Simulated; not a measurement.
The relaxed structure here is a generated cell of Si2W: the first start was made by a random draw of sites in a space group, and the end was not matched to a known phase here, so it may be hypothetical. Known forms of Si2W include space group No. 139.

A relaxed structure of Si2W. Space group Cmmm (No. 65). Method: PBEsol (plane waves to 420 eV, PAW, scalar-relativistic).

Space group Cmmm (No. 65); a = 5.535 Å, b = 7.010 Å, c = 5.031 Å, α = 90.00°, β = 90.00°, γ = 90.00°

```csv
atom,site,symmetry,x,y,z
Si,4l,mm2,0.0000,0.5000,0.2437
Si,4e,..2/m,0.2500,0.2500,0.0000
W,4f,..2/m,0.2500,0.2500,0.5000
```
(The calculation used a cell of 6 atoms; values per cell refer to that cell.)

- Volume per atom: 16.26 Å³
- Density: 8.17 g/cm³
- Band gap: no gap (metallic)
- Density of states at the Fermi level: about 0.56 states/eV/atom (0.05 eV Fermi–Dirac broadening, 11×11×9 k-mesh)
- Shortest distances: Si–Si 2.45 Å; Si–W 2.52 Å; W–W 2.77 Å
- k-mesh: 11×11×9

Band energies at high-symmetry points (eV from the Fermi level; labels of this space group; no spin-orbit coupling), from −5 eV up to 1.7 eV:

```csv
point,energies
Γ,-4.84 -4.79 -4.71 -3.35 -3.32 -2.88 -1.07 -0.66 0.27 1.01 1.48 1.61
Y,-4.49 -3.86 -3.53 -2.93 -2.29 -2.21 -0.56 0.76 1.29 1.59 1.63
C0,-4.72 -4.03 -3.90 -3.20 -3.12 -2.03 -1.90 -0.65 0.34 0.90 1.25 1.41 1.51
Σ0,-4.72 -4.03 -3.90 -3.20 -3.12 -2.03 -1.90 -0.65 0.34 0.90 1.25 1.41 1.51
Z,-3.75 -3.74 -3.63 -3.06 -2.38 -2.13 -1.78 -0.59 0.00 0.97 1.27 1.51
A0,-4.76 -3.61 -2.90 -2.89 -1.93 -1.71 -0.46 0.50 0.68 0.92 1.44 1.55
E0,-4.76 -3.61 -2.90 -2.89 -1.93 -1.71 -0.46 0.50 0.68 0.92 1.44 1.55
T,-3.83 -3.08 -2.62 -2.20 -1.31 -0.42 0.47 0.57 1.41 1.48 1.55
```

No spin polarisation in the result.

The run could not lower the symmetry of its start; a shaken copy of this end point relaxes with PBEsol to Pmc2₁ (No. 26), 0.37 eV/atom lower.
